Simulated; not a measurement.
This is a known allotrope of Zr, reached from a generated start. Known forms of Zr include space group No. 194.

The end point of a relaxation of Zr. Space group Im-3m (No. 229), bcc (W type). Calculation: PBE (plane waves to 420 eV, PAW, scalar-relativistic).

```cif
data_Zr
_chemical_formula_sum 'Zr1'
_space_group_name_H-M_alt 'P 1'
_space_group_IT_number 1
_cell_length_a 3.09461
_cell_length_b 3.09461
_cell_length_c 3.09461
_cell_angle_alpha 109.471
_cell_angle_beta 109.471
_cell_angle_gamma 109.471
loop_
_space_group_symop_operation_xyz
  'x, y, z'
loop_
_atom_site_label
_atom_site_type_symbol
_atom_site_fract_x
_atom_site_fract_y
_atom_site_fract_z
_atom_site_occupancy
Zr1 Zr 0.00000 0.00000 0.00000 1
```

Volume per atom: 22.81 Å³
Shortest distances: Zr–Zr 3.09 Å
k-mesh: 18×18×18

No spin polarisation in the result.

The run could not lose the symmetry of its start.
